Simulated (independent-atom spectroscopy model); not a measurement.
## LuSe: calculated X-ray and electron spectroscopy data

Density 9.729 g/cm³ (from a cell in the Crystallography Open Database); formula mass 254 g/mol; mass fractions Lu 68.9 %, Se 31.1 %.

**X-ray optical constants.** With n = 1 − δ + iβ, δ and β are computed by summing Henke factors over the formula unit; they are rough near edges. The attenuation length counts photoabsorption alone, and no critical angle is given where β exceeds 0.3 δ.

| hν (eV) | δ | β | attenuation length (μm) | critical angle (°) |
| --- | --- | --- | --- | --- |
| 91.84 | 2.413e-02 | 2.841e-02 | 0.0378 | – |
| 418 | 4.799e-03 | 3.114e-03 | 0.0758 | – |
| 929.7 | 1.245e-03 | 3.674e-04 | 0.289 | 2.86 |
| 1210 | 6.988e-04 | 1.625e-04 | 0.502 | 2.14 |
| 2984.3 | 1.743e-04 | 5.113e-05 | 0.647 | 1.07 |
| 4270 | 8.804e-05 | 1.466e-05 | 1.58 | 0.760 |
| 5560 | 5.173e-05 | 5.748e-06 | 3.09 | 0.583 |
| 8047.8 | 2.393e-05 | 1.525e-06 | 8.04 | 0.396 |
| 12398.4 | 1.021e-05 | 1.158e-06 | 6.87 | 0.259 |
| 17479.3 | 5.446e-06 | 4.434e-07 | 12.7 | 0.189 |

The total electron density is 2.42 per Å³.

**Electron-excited X-ray lines.** Simulated for a thin foil from relativistic binary-encounter-Bethe cross sections with tabulated yields, Coster-Kronig feeding and branching; no absorption or detector response. Only a fixed set of main lines is modelled (Kα, Kβ; from Sc Lℓ, Lη, Lα, Lβ1-4,6,15, Lγ1-3; from Gd Mα and Mβ, which are rough), and Siegbahn partners within 80 eV are merged at their weighted mean. Lines under 0.5 % are left out.

Conditions: 100 keV beam, spectrum up to 20 keV.

Peaks as energy (keV) (assignment, relative intensity): 1.204 (Se Lℓ, 2.6), 1.245 (Se Lη, 1.0), 1.379 (Se Lα1,2, 59.2), 1.419 (Se Lβ1, 25.3), 1.490 (Se Lβ3,4, 3.5), 1.582 (Lu Mα1,2, 100.0), 1.633 (Lu Mβ, 27.8), 6.753 (Lu Lℓ, 2.2), 7.650 (Lu Lα1,2, 49.0), 7.857 (Lu Lη, 0.56), 8.607 (Lu Lβ4, 4.0), 8.709 (Lu Lβ1, 20.8), 8.738 (Lu Lβ6, 0.52), 8.847 (Lu Lβ3, 5.2), 9.048 (Lu Lβ2,15, 8.4), 10.144 (Lu Lγ1, 3.7), 10.490 (Lu Lγ2,3, 2.3), 11.208 (Se Kα1,2, 37.4), 12.494 (Se Kβ1,3, 5.6).

**Photon attenuation.** Mixture-rule values, computed from tabulated elemental coefficients (Elam et al. 2002): photoabsorption, coherent and incoherent scattering.

```
hν (keV)  μ/ρ (cm²/g)  half-value layer (mm)  photo (%)  coherent (%)  incoherent (%)
    6.01        269.6                0.00264       98.0           2.0             0.0
   8.048        127.5                0.00559       96.6           3.3             0.0
      20        55.52                 0.0128       97.1           2.8             0.1
    75.4        6.140                  0.116       94.7           3.5             1.8
      80        5.274                  0.135       94.2           3.7             2.1
     100        2.974                  0.240       91.9           4.5             3.6
   140.5        1.259                  0.566       86.0           5.8             8.2
     200       0.5455                   1.31       75.3           7.1            17.5
     451       0.1304                   5.47       36.9           6.5            56.6
     511       0.1124                   6.34       31.5           5.9            62.5
```

**Photoelectron survey.** Peak areas are calculated for a homogeneous solid (computed cross sections, dipole angular factors, TPP-2M paths, tabulated binding energies of the elements, no chemical shifts). The TPP-2M gap parameter is set to 0, which shortens the paths if the solid is an insulator. Listed are full shells bound by more than 14 eV, with kinetic energy above 150 eV and area above 1 % of the strongest (a doublet is listed only if both partners pass the cuts on binding and kinetic energy, and then whole if its stronger partner passes 1 %); Auger lines and the 2s levels of N, O and F are left out, and shallow levels are bands in real solids.

Conditions: photon energy 1486.7 eV, 54.7° between source and analyser.

```
binding energy (eV)  assignment  relative intensity
               26.7    Lu 5p3/2                 8.4
               33.6    Lu 5p1/2                 3.9
               54.6    Se 3d5/2                17.2
               55.5    Se 3d3/2                11.8
               57.3       Lu 5s                 4.1
              160.7    Se 3p3/2                36.1
              166.5    Se 3p1/2                18.7
              196.3    Lu 4d5/2               100.0
              206.1    Lu 4d3/2                69.0
              229.6       Se 3s                16.7
              359.2    Lu 4p3/2                51.2
              412.4    Lu 4p1/2                21.0
              506.8       Lu 4s                16.9
```
